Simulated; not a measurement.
CsCaBr$_{3}$:
```cif
data_Br3CaCs
_chemical_formula_sum 'Cs1 Ca1 Br3'
_space_group_name_H-M_alt 'Pm-3m'
_space_group_IT_number 221
_space_group_name_Hall '-P 4 2 3'
_cell_length_a 5.70826
_cell_length_b 5.70826
_cell_length_c 5.70826
_cell_angle_alpha 90.000
_cell_angle_beta 90.000
_cell_angle_gamma 90.000
loop_
_atom_site_label
_atom_site_type_symbol
_atom_site_symmetry_multiplicity
_atom_site_Wyckoff_symbol
_atom_site_fract_x
_atom_site_fract_y
_atom_site_fract_z
_atom_site_occupancy
Cs1 Cs 1 a 0.00000 0.00000 0.00000 1
Ca1 Ca 1 b 0.50000 0.50000 0.50000 1
Br1 Br 3 c 0.00000 0.50000 0.50000 1
```

Relaxed with r²SCAN.

**Question.** Decompose the optical modes at the zone centre into irreducible representations, and say which are infrared and Raman allowed.

**Answer.** Point group m-3m: Γ_opt = 3T1u + T2u. Infrared: T1u. Raman: none.

**Question.** Assign frequencies (DFPT, r²SCAN in a plane-wave PAW code; without the LO–TO term).

**Answer.** T1u 35, T2u 43, T1u 75, T1u 204 cm⁻¹.

The first step of the workflow began from a Materials Project structure, measured or hypothetical; the Crystallography Open Database copy checked does not list it. Its standing as an ambient phase is unchecked. Symmetry was held in the r²SCAN relaxation; phonons on a q-mesh show weakly imaginary modes. Spin–orbit coupling is left out wherever it is not named.

Potentials: the later of the program's two PAW sets.
